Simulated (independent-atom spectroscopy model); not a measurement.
WS₂: electron backscattering and penetration

Material: WS₂, density 7.5 g/cm³ (nominal value). Simulated by single-scattering Monte Carlo in a thick homogeneous target (6000 tracks per energy, so values carry statistical noise): Dirac partial-wave elastic cross sections of free atoms and continuous slowing down by the Joy-Luo formula, without straggling or secondary electrons. Tracks are followed down to 3 % of the beam energy or 100 eV, whichever is larger.

Input settings:

```yaml
task: "sem"
elements: ["W", "S"]
counts: [1, 2]
density: 7.5   # g/cm^3
beam_energy: [2, 25, 50]   # keV
tilt: 45   # deg
```

Beam tilt 45° from the normal.

```csv
beam (keV),backscatter coefficient,mean exit energy / beam energy,depth holding 99 % of tracks (nm),median deposition depth (nm),radius holding 90 % of exits (nm)
2,0.44,0.71,40,9.9,22
25,0.50,0.79,1700,470,950
50,0.51,0.79,5300,1500,2900
```

Run: 2.2 s of CPU time on 1 thread of Intel(R) Xeon(R) Processor @ 2.60GHz (shared host), peak memory 0.87 GiB.
